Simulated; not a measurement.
Input, command and steps of a relaxation.

```yaml
crystal:
  lattice:
    - [4.112035046, 4.112035046, -4.112035046]
    - [-4.112035046, -4.112035046, -4.112035046]
    - [-4.112035046, 4.112035046, 4.112035046]
  atoms:
    - { symbol: Pb, position: [0.5, 0.5, 0.0] }
    - { symbol: Ti, position: [0.75, 0.25, 0.0] }
    - { symbol: Ti, position: [0.75, 0.75, 0.5] }
    - { symbol: Ti, position: [0.0, 0.75, 0.25] }
    - { symbol: Ti, position: [0.25, 0.5, 0.25] }
    - { symbol: Ti, position: [0.5, 0.25, 0.25] }
    - { symbol: Ti, position: [0.75, 0.0, 0.25] }
    - { symbol: Ti, position: [0.0, 0.0, 0.0] }
    - { symbol: Ti, position: [0.5, 0.75, 0.75] }
    - { symbol: Ti, position: [0.75, 0.5, 0.75] }
    - { symbol: Ti, position: [0.0, 0.5, 0.5] }
    - { symbol: Ti, position: [0.25, 0.25, 0.5] }
    - { symbol: Ti, position: [0.5, 0.0, 0.5] }
    - { symbol: Ti, position: [0.0, 0.25, 0.75] }
    - { symbol: Ti, position: [0.25, 0.0, 0.75] }
basis:
  ecutwfc: 420
  xc_grid: 2
kpoints:
  mp_grid: { grid: [4, 4, 4], shift: [0.5, 0.5, 0.5] }
hamiltonian:
  xc: pbe
scf:
  occupations: { method: gaussian, width: 0.1 }
output:
  forces: true
  stress: false
  eigenvalues: true
  write_density: true
  write_potential: true
  elf: true
  volumetric_format: npy
relax:
  adjacent_minimum: "off"
  f_tol: 0.02
  max_steps: 60
```

```bash
dft run input.yaml --threads 4 --pin off --max-ram 8192MiB --backend cpu --events-out ev --progress --plain --runs-dir out
```

Method: DFT PBE, scalar-relativistic, plane waves, PAW.

The cell holds a point defect: Pb after trading places with the vacancy, neutral.

Of 10 frames 10 are shown, positions in Å and forces in eV/Å; the SCF threshold varies from step to step. The mark taken_back stands on steps that the optimiser undid.

```xyz
15
Lattice="4.1120 4.1120 -4.1120 -4.1120 -4.1120 -4.1120 -4.1120 4.1120 4.1120" Properties=species:S:1:pos:R:3:forces:R:3 pbc="T T T" step=1 free_energy_over_end_meV_per_atom=24.93
Pb    0.0000    0.0000   -4.1120   -0.3834   -0.3834    0.0000
Ti    2.0560    2.0560   -4.1120    0.4378    0.4378    0.0000
Ti   -2.0560    2.0560   -4.1120   -0.3158    0.3995    0.0000
Ti   -4.1120   -2.0560   -2.0560   -0.1000    0.3423   -0.1630
Ti   -2.0560    0.0000   -2.0560   -0.3661    0.0965    0.5078
Ti    0.0000    2.0560   -2.0560   -0.1000    0.3423    0.1630
Ti    2.0560    4.1120   -2.0560   -0.3661    0.0965   -0.5078
Ti    0.0000    0.0000    0.0000   -0.1387   -0.1387    0.0000
Ti   -4.1120    2.0560   -2.0560    0.0965   -0.3661   -0.5078
Ti   -2.0560    4.1120   -2.0560    0.3423   -0.1000   -0.1630
Ti   -4.1120    0.0000    0.0000    0.2234   -0.1689    0.0000
Ti   -2.0560    2.0560    0.0000    0.3995   -0.3158    0.0000
Ti    0.0000    4.1120    0.0000   -0.1689    0.2234    0.0000
Ti   -4.1120    2.0560    2.0560    0.0965   -0.3661    0.5078
Ti   -2.0560    4.1120    2.0560    0.3423   -0.1000    0.1630
15
Lattice="4.1120 4.1120 -4.1120 -4.1120 -4.1120 -4.1120 -4.1120 4.1120 4.1120" Properties=species:S:1:pos:R:3:forces:R:3 pbc="T T T" step=2 free_energy_over_end_meV_per_atom=11.78
Pb   -0.1378   -0.1378   -4.1120    0.1362    0.1362    0.0000
Ti    2.1250    2.1250   -4.1120   -0.3162   -0.3162    0.0000
Ti   -2.1074    2.1433   -4.1120    0.3398   -0.1739    0.0000
Ti   -4.1250   -1.9915   -2.0806   -0.0477   -0.0085    0.0615
Ti   -2.1377    0.0382   -1.9144    0.3858   -0.1784   -0.2413
Ti   -0.0130    2.1205   -2.0315   -0.0477   -0.0085   -0.0615
Ti    1.9744    4.1502   -2.1977    0.3858   -0.1784    0.2413
Ti   -0.0090   -0.0090    0.0000    0.1191    0.1191    0.0000
Ti   -4.0739    1.9744   -2.1977   -0.1784    0.3858    0.2413
Ti   -1.9915    4.0991   -2.0806   -0.0085   -0.0477    0.0615
Ti   -4.0578   -0.0284    0.0000   -0.5381    0.1293    0.0000
Ti   -1.9688    2.0046    0.0000   -0.1739    0.3398    0.0000
Ti   -0.0284    4.1663    0.0000    0.1293   -0.5381    0.0000
Ti   -4.0739    1.9744    2.1977   -0.1784    0.3858   -0.2413
Ti   -1.9915    4.0991    2.0806   -0.0085   -0.0477   -0.0615
15
Lattice="4.1120 4.1120 -4.1120 -4.1120 -4.1120 -4.1120 -4.1120 4.1120 4.1120" Properties=species:S:1:pos:R:3:forces:R:3 pbc="T T T" step=3 free_energy_over_end_meV_per_atom=4.43
Pb   -0.1079   -0.1079   -4.1120    0.0238    0.0238    0.0000
Ti    2.0873    2.0873   -4.1120   -0.0448   -0.0448    0.0000
Ti   -2.0772    2.1163   -4.1120    0.0498    0.0393    0.0000
Ti   -4.1304   -1.9963   -2.0677    0.0350   -0.0480    0.0584
Ti   -2.1069    0.0231   -1.9300    0.0257   -0.0080    0.0440
Ti   -0.0183    2.1157   -2.0443    0.0350   -0.0480   -0.0584
Ti    2.0051    4.1351   -2.1821    0.0257   -0.0080   -0.0440
Ti    0.0037    0.0037    0.0000    0.0226    0.0226    0.0000
Ti   -4.0889    2.0051   -2.1821   -0.0080    0.0257   -0.0440
Ti   -1.9963    4.0937   -2.0677   -0.0480    0.0350    0.0584
Ti   -4.1077    0.0025    0.0000   -0.1021    0.0025    0.0000
Ti   -1.9958    2.0348    0.0000    0.0393    0.0498    0.0000
Ti    0.0025    4.1164    0.0000    0.0025   -0.1021    0.0000
Ti   -4.0889    2.0051    2.1821   -0.0080    0.0257    0.0440
Ti   -1.9963    4.0937    2.0677   -0.0480    0.0350   -0.0584
15
Lattice="4.1120 4.1120 -4.1120 -4.1120 -4.1120 -4.1120 -4.1120 4.1120 4.1120" Properties=species:S:1:pos:R:3:forces:R:3 pbc="T T T" step=4 free_energy_over_end_meV_per_atom=2.21
Pb   -0.1499   -0.1499   -4.1120   -0.0903   -0.0903    0.0000
Ti    2.0489    2.0489   -4.1120    0.0203    0.0203    0.0000
Ti   -2.0445    2.1448   -4.1120   -0.0260   -0.0165    0.0000
Ti   -4.1200   -2.0037   -2.0109    0.0034   -0.0469    0.0171
Ti   -2.1069    0.0215   -1.8650    0.0725    0.0587   -0.0053
Ti   -0.0080    2.1083   -2.1011    0.0034   -0.0469   -0.0171
Ti    2.0051    4.1335   -2.2471    0.0725    0.0587    0.0053
Ti    0.0377    0.0377    0.0000    0.0451    0.0451    0.0000
Ti   -4.0905    2.0051   -2.2471    0.0587    0.0725    0.0053
Ti   -2.0037    4.1041   -2.0109   -0.0469    0.0034    0.0171
Ti   -4.1706    0.0476    0.0000   -0.0679   -0.0399    0.0000
Ti   -1.9673    2.0676    0.0000   -0.0165   -0.0260    0.0000
Ti    0.0476    4.0535    0.0000   -0.0399   -0.0679    0.0000
Ti   -4.0905    2.0051    2.2471    0.0587    0.0725   -0.0053
Ti   -2.0037    4.1041    2.0109   -0.0469    0.0034   -0.0171
15
Lattice="4.1120 4.1120 -4.1120 -4.1120 -4.1120 -4.1120 -4.1120 4.1120 4.1120" Properties=species:S:1:pos:R:3:forces:R:3 pbc="T T T" step=5 free_energy_over_end_meV_per_atom=1.26
Pb   -0.2246   -0.2246   -4.1120   -0.0379   -0.0379    0.0000
Ti    2.0243    2.0243   -4.1120    0.0105    0.0105    0.0000
Ti   -2.0200    2.1583   -4.1120   -0.0930   -0.0044    0.0000
Ti   -4.1101   -2.0194   -1.9470   -0.0512   -0.0369   -0.0341
Ti   -2.0929    0.0359   -1.7976    0.0265    0.0091   -0.0296
Ti    0.0019    2.0926   -2.1651   -0.0512   -0.0369    0.0341
Ti    2.0191    4.1480   -2.3145    0.0265    0.0091    0.0296
Ti    0.1018    0.1018    0.0000    0.0948    0.0948    0.0000
Ti   -4.0761    2.0191   -2.3145    0.0091    0.0265    0.0296
Ti   -2.0194    4.1139   -1.9470   -0.0369   -0.0512   -0.0341
Ti   -4.2455    0.0747    0.0000    0.1044    0.0305    0.0000
Ti   -1.9537    2.0921    0.0000   -0.0044   -0.0930    0.0000
Ti    0.0747    3.9786    0.0000    0.0305    0.1044    0.0000
Ti   -4.0761    2.0191    2.3145    0.0091    0.0265   -0.0296
Ti   -2.0194    4.1139    1.9470   -0.0369   -0.0512    0.0341
15
Lattice="4.1120 4.1120 -4.1120 -4.1120 -4.1120 -4.1120 -4.1120 4.1120 4.1120" Properties=species:S:1:pos:R:3:forces:R:3 pbc="T T T" step=6 free_energy_over_end_meV_per_atom=0.84
Pb   -0.2590   -0.2590   -4.1120    0.0060    0.0060    0.0000
Ti    1.9834    1.9834   -4.1120    0.0047    0.0047    0.0000
Ti   -2.0249    2.1574   -4.1120    0.0173   -0.0579    0.0000
Ti   -4.1315   -2.0390   -1.9496    0.0658   -0.0578    0.0373
Ti   -2.0619    0.0263   -1.7605   -0.1012    0.0502   -0.0455
Ti   -0.0195    2.0730   -2.1624    0.0658   -0.0578   -0.0373
Ti    2.0502    4.1383   -2.3515   -0.1012    0.0502    0.0455
Ti    0.2182    0.2182    0.0000    0.0467    0.0467    0.0000
Ti   -4.0857    2.0502   -2.3515    0.0502   -0.1012    0.0455
Ti   -2.0390    4.0925   -1.9496   -0.0578    0.0658    0.0373
Ti   -4.2174    0.0504    0.0000   -0.0236    0.0920    0.0000
Ti   -1.9546    2.0872    0.0000   -0.0579    0.0173    0.0000
Ti    0.0504    4.0067    0.0000    0.0920   -0.0236    0.0000
Ti   -4.0857    2.0502    2.3515    0.0502   -0.1012   -0.0455
Ti   -2.0390    4.0925    1.9496   -0.0578    0.0658   -0.0373
15
Lattice="4.1120 4.1120 -4.1120 -4.1120 -4.1120 -4.1120 -4.1120 4.1120 4.1120" Properties=species:S:1:pos:R:3:forces:R:3 pbc="T T T" step=7 free_energy_over_end_meV_per_atom=1.53 taken_back
Pb   -0.2809   -0.2809   -4.1120    0.1021    0.1021    0.0000
Ti    2.0830    2.0830   -4.1120   -0.2113   -0.2113    0.0000
Ti   -2.0323    2.1314   -4.1120   -0.1530    0.1145    0.0000
Ti   -4.1331   -2.0471   -1.9174    0.0375    0.0297   -0.0127
Ti   -2.0827    0.0330   -1.7878   -0.0415    0.0548   -0.0266
Ti   -0.0211    2.0650   -2.1947    0.0375    0.0297    0.0127
Ti    2.0293    4.1451   -2.3242   -0.0415    0.0548    0.0266
Ti    0.2345    0.2345    0.0000    0.0313    0.0313    0.0000
Ti   -4.0790    2.0293   -2.3242    0.0548   -0.0415    0.0266
Ti   -2.0471    4.0909   -1.9174    0.0297    0.0375   -0.0127
Ti   -4.2441    0.0641    0.0000   -0.0187   -0.0261    0.0000
Ti   -1.9806    2.0797    0.0000    0.1145   -0.1530    0.0000
Ti    0.0641    3.9800    0.0000   -0.0261   -0.0187    0.0000
Ti   -4.0790    2.0293    2.3242    0.0548   -0.0415   -0.0266
Ti   -2.0471    4.0909    1.9174    0.0297    0.0375    0.0127
15
Lattice="4.1120 4.1120 -4.1120 -4.1120 -4.1120 -4.1120 -4.1120 4.1120 4.1120" Properties=species:S:1:pos:R:3:forces:R:3 pbc="T T T" step=8 free_energy_over_end_meV_per_atom=0.10
Pb   -0.2531   -0.2531   -4.1120    0.0304    0.0304    0.0000
Ti    2.0235    2.0235   -4.1120   -0.0188   -0.0188    0.0000
Ti   -2.0394    2.1513   -4.1120   -0.0002   -0.0080    0.0000
Ti   -4.1278   -2.0406   -1.9373    0.0154   -0.0066    0.0092
Ti   -2.0836    0.0340   -1.7901   -0.0062   -0.0108    0.0067
Ti   -0.0158    2.0714   -2.1747    0.0154   -0.0066   -0.0092
Ti    2.0284    4.1461   -2.3219   -0.0062   -0.0108   -0.0067
Ti    0.2172    0.2172    0.0000    0.0215    0.0215    0.0000
Ti   -4.0780    2.0284   -2.3219   -0.0108   -0.0062   -0.0067
Ti   -2.0406    4.0963   -1.9373   -0.0066    0.0154    0.0092
Ti   -4.2329    0.0654    0.0000   -0.0087    0.0000    0.0000
Ti   -1.9608    2.0726    0.0000   -0.0080   -0.0002    0.0000
Ti    0.0654    3.9912    0.0000    0.0000   -0.0087    0.0000
Ti   -4.0780    2.0284    2.3219   -0.0108   -0.0062    0.0067
Ti   -2.0406    4.0963    1.9373   -0.0066    0.0154   -0.0092
15
Lattice="4.1120 4.1120 -4.1120 -4.1120 -4.1120 -4.1120 -4.1120 4.1120 4.1120" Properties=species:S:1:pos:R:3:forces:R:3 pbc="T T T" step=9 free_energy_over_end_meV_per_atom=0.08
Pb   -0.2672   -0.2672   -4.1120   -0.0005   -0.0005    0.0000
Ti    2.0037    2.0037   -4.1120    0.0011    0.0011    0.0000
Ti   -2.0367    2.1518   -4.1120   -0.0272    0.0203    0.0000
Ti   -4.1278   -2.0440   -1.9212   -0.0127   -0.0194   -0.0225
Ti   -2.0802    0.0304   -1.7678    0.0001    0.0037   -0.0127
Ti   -0.0158    2.0680   -2.1909   -0.0127   -0.0194    0.0225
Ti    2.0318    4.1425   -2.3442    0.0001    0.0037    0.0127
Ti    0.2652    0.2652    0.0000    0.0052    0.0052    0.0000
Ti   -4.0816    2.0318   -2.3442    0.0037    0.0001    0.0127
Ti   -2.0440    4.0963   -1.9212   -0.0194   -0.0127   -0.0225
Ti   -4.2520    0.0743    0.0000    0.0448    0.0129    0.0000
Ti   -1.9603    2.0753    0.0000    0.0203   -0.0272    0.0000
Ti    0.0743    3.9721    0.0000    0.0129    0.0448    0.0000
Ti   -4.0816    2.0318    2.3442    0.0037    0.0001   -0.0127
Ti   -2.0440    4.0963    1.9212   -0.0194   -0.0127    0.0225
15
Lattice="4.1120 4.1120 -4.1120 -4.1120 -4.1120 -4.1120 -4.1120 4.1120 4.1120" Properties=species:S:1:pos:R:3:forces:R:3 pbc="T T T" step=10 free_energy_over_end_meV_per_atom=0.00
Pb   -0.2609   -0.2609   -4.1120    0.0029    0.0029    0.0000
Ti    2.0067    2.0067   -4.1120   -0.0016   -0.0016    0.0000
Ti   -2.0389    2.1523   -4.1120   -0.0033    0.0000    0.0000
Ti   -4.1286   -2.0466   -1.9301   -0.0025    0.0051    0.0020
Ti   -2.0812    0.0306   -1.7763    0.0029    0.0007   -0.0024
Ti   -0.0166    2.0654   -2.1819   -0.0025    0.0051   -0.0020
Ti    2.0309    4.1426   -2.3357    0.0029    0.0007    0.0024
Ti    0.2568    0.2568    0.0000    0.0029    0.0029    0.0000
Ti   -4.0814    2.0309   -2.3357    0.0007    0.0029    0.0024
Ti   -2.0466    4.0954   -1.9301    0.0051   -0.0025    0.0020
Ti   -4.2389    0.0703    0.0000   -0.0064   -0.0069    0.0000
Ti   -1.9598    2.0731    0.0000    0.0000   -0.0033    0.0000
Ti    0.0703    3.9852    0.0000   -0.0069   -0.0064    0.0000
Ti   -4.0814    2.0309    2.3357    0.0007    0.0029   -0.0024
Ti   -2.0466    4.0954    1.9301    0.0051   -0.0025   -0.0020
```


Spin–orbit coupling is left out, which can shift energies with elements as heavy as these.

Timing: a run of the PBE relaxation behind this (15 atoms in its input) took 3.5 min (wall time) on 4 threads of Arm Neoverse V1, with a peak memory of 1.1 GiB. The host was shared, so the time is rough. The program was a development build.
